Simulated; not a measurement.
AuCu3-type YbNi3

The computed numbers are results of PBE+U (U_eff = 6 eV on Yb 4f), scalar-relativistic (collinear spin) in a plane-wave PAW code at 420 eV, Γ-centred 4×4×4 mesh, 0.05 eV Gaussian smearing. The datasets are the program's generated set soft_2.

```
CELL_PARAMETERS angstrom
3.86606 0.00000 0.00000
0.00000 3.86606 0.00000
0.00000 0.00000 3.86606
ATOMIC_POSITIONS crystal
Yb 0.00000 0.00000 0.00000
Ni 0.00000 0.50000 0.50000
Ni 0.50000 0.50000 0.00000
Ni 0.50000 0.00000 0.50000
```

The start was a prototype's sites filled with these elements, not a measured cell.

Starting moments: Ni 0.4 μB on each such atom, all parallel.

The open shells were started in several ways at this geometry:
- carried from the relaxation
- from atoms, symmetry kept, no search for lower states
- from atoms, default search
- from atoms, wider search

**Question.** Do they end in different states?

**Answer.** No. All 4 end within 0.5 meV/atom, with a gap of zero (metallic), spin moments Ni 0.35 μB and occupations Yb1 up: 0.98 0.98 0.98 0.99 1.00 1.00 1.00; Yb1 down: 0.98 0.98 0.98 0.99 0.99 0.99 0.99.

Open d and f shells can converge to several self-consistent states; this is the one that the run reached. For elements this heavy, spin–orbit coupling would shift levels and gaps; it isn't included here. The program flagged the order of the open shells as in doubt. Site moments are of spin, integrated over atomic spheres. Outside insulating oxides and halides a U of this size tends to overlocalise the f electrons and swell the cell by several per cent or more; the magnetism that it makes in a metal isn't a prediction either. The k-mesh is coarse, so small energy differences aren't converged.

Run times: 5 of the runs behind this (inputs of 4 atoms) took 4.3 to 42 s of wall time each (median 28 s), on 2 threads of Arm Neoverse V1. Launch command: `dft run input.yaml --threads 2 --pin off --max-ram 2662MiB --backend cpu --events-out ev --progress --plain --runs-dir out`. The hosts were shared, and the program was a development build.
